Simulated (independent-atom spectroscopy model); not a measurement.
## Photoelectron survey of LuSi₂Rh₂

Material: LuSi₂Rh₂, density 9.19 g/cm³ (from a cell in the Crystallography Open Database). Simulated without chemical shifts from Dirac-Slater cross sections, dipole angular factors and TPP-2M paths; analyser transmission is flat. The TPP-2M gap parameter is set to 0, which shortens the paths if the solid is an insulator. Listed are full shells bound by more than 14 eV, with kinetic energy above 150 eV and area above 1 % of the strongest (a doublet is listed only if both partners pass the cuts on binding and kinetic energy, and then whole if its stronger partner passes 1 %); Auger lines and the 2s levels of N, O and F are left out, and shallow levels are bands in real solids.

Conditions: photon energy 1253.6 eV, 54.7° between source and analyser.

Peaks as binding energy (eV) (assignment, relative intensity): 26.7 (Lu 5p3/2, 3.8), 33.6 (Lu 5p1/2, 1.7), 47.3 (Rh 4p3/2, 14.2), 50.5 (Rh 4p1/2, 7.2), 57.3 (Lu 5s, 1.9), 81.4 (Rh 4s, 6.6), 99.2 (Si 2p3/2, 8.0), 99.8 (Si 2p1/2, 4.1), 149.7 (Si 2s, 11.6), 196.3 (Lu 4d5/2, 46.9), 206.1 (Lu 4d3/2, 32.0), 307.2 (Rh 3d5/2, 100.0), 311.9 (Rh 3d3/2, 68.6), 359.2 (Lu 4p3/2, 22.0), 412.4 (Lu 4p1/2, 8.5), 496.5 (Rh 3p3/2, 62.3), 506.8 (Lu 4s, 7.0), 521.3 (Rh 3p1/2, 30.1), 628.1 (Rh 3s, 19.9).

Problem. How do the shares of the listed intensity compare with the atomic fractions?

Solution. Rh: 67.7 % of the intensity, 40.0 % of the atoms; Lu: 27.1 % of the intensity, 20.0 % of the atoms; Si: 5.2 % of the intensity, 40.0 % of the atoms. Subshell cross sections and mean free paths differ from peak to peak.
